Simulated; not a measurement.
Zone-centre modes in Sr2SO

These are results of an electronic-structure code, DFT PBE, scalar-relativistic, plane waves, PAW, not measurements. Settings: plane waves to 420 eV, k-mesh 8×4×4 (Γ-centred), Gaussian smearing 0.05 eV. No spin polarisation.

Reference structure (relaxed at this level; it needn't be the usual structure):

```
Sr S O
1.0
    -4.03727    0.00000    0.00000
     0.00000    4.03727    5.71439
     0.00000    4.03727   -5.71439
Sr S O
4 2 2
Direct
  0.00000 0.50000 0.50000
  0.00000 0.00000 0.00000
  0.50000 0.50000 0.00000
  0.50000 0.00000 0.50000
  0.00000 0.75000 0.25000
  0.00000 0.25000 0.75000
  0.50000 0.25000 0.25000
  0.50000 0.75000 0.75000
```

Harmonic modes by finite displacements of 0.02 Å, without the LO–TO term. The cell doubles the primitive one, so its zone centre also holds the primitive cell's point q = (0, 1/2, 1/2).

Q: At this geometry, is the structure stable against these modes?

A: No: 5 modes are unstable, the strongest at 124i cm⁻¹.

Q: List the wavenumbers in cm⁻¹.

A: 124i, 109i, 109i, 66i, 47i, 0, 0, 0, 106, 123, 123, 149, 152, 156, 157, 203, 210, 222, 240, 255, 255, 270, 292, 293.

Cost: 1 run of about 3.4 core-minutes, on Arm Neoverse V1 (shared hosts).